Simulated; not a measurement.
With DFT-LDA with PAW potentials, ZrGe2 in the orthorhombic phase (Cmcm; Zr on 4c, Ge on 4c, Ge on 4c) relaxes to a = 3.762 Å, b = 14.832 Å, c = 3.731 Å. Against the elements it lies at -708 meV/atom, with no fitted shifts.

Electronic character: metallic (no gap).

The bulk modulus is 1250 kbar.

The workflow started from a Materials Project entry (that database holds measured and hypothetical structures alike); the Crystallography Open Database files this formula in space group No. 63, but the cells were not matched. Its standing as an ambient phase is unchecked. The LDA relaxation kept the symmetry of its start; its stability against distortions is not shown here. No spin polarisation was allowed. The references are the lowest solids computed at this level, not always the standard phases. Spin–orbit coupling is left out wherever it is not named.

Potentials: the later of the program's two PAW sets.
